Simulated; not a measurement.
YGa2:
```xyz
3
Lattice="4.1726 0.0000 0.0000 -2.0863 3.6136 0.0000 0.0000 0.0000 4.1435" Properties=species:S:1:pos:R:3 pbc="T T T"
Y      0.0000     0.0000     0.0000
Ga     0.0000     2.4091     2.0718
Ga     2.0863     1.2045     2.0718
```

Relaxed with r²SCAN. Special points in fractions of this cell's reciprocal vectors: Γ (0.000, 0.000, 0.000); M (0.500, 0.000, 0.000); K (0.333, 0.333, 0.000); A (0.000, 0.000, 0.500); L (0.500, 0.000, 0.500); H (0.333, 0.333, 0.500).

**Question.** List the band energies nearest the Fermi level at these points for DFT-r²SCAN with PAW potentials.

**Answer.** In eV from the Fermi level; about four levels below and three above (degenerate sets whole), none deeper than 8.9 eV; points with the same levels are listed once.

| k | below | above |
|---|---|---|
| Γ | -0.89 -0.89 -0.41 -0.14 | 1.49 3.19 3.19 |
| M | -6.90 -1.52 -0.76 -0.75 | 2.74 3.45 3.79 |
| K | -6.93 -6.93 -4.41 | 0.21 0.21 2.50 2.50 |
| A | -4.74 | 0.72 0.72 0.86 0.86 |
| L | -5.72 -2.36 -1.81 -1.73 | 2.24 4.14 4.14 |
| H | -6.83 -6.83 -3.07 -1.50 -1.50 | 3.27 4.21 4.21 |

Space group P6/mmm. The first step of the workflow began from a Materials Project structure, measured or hypothetical; the Crystallography Open Database files this formula in space group No. 191, but the cells were not matched. Whether it is the stable phase at ambient conditions was not checked. The cell was relaxed with r²SCAN under the symmetry of its start; whether a distortion lowers the energy is not shown. No spin polarisation was allowed. Scalar-relativistic: spin–orbit coupling is off unless named, which matters more the heavier the elements.

Potentials: the later of the program's two PAW sets.
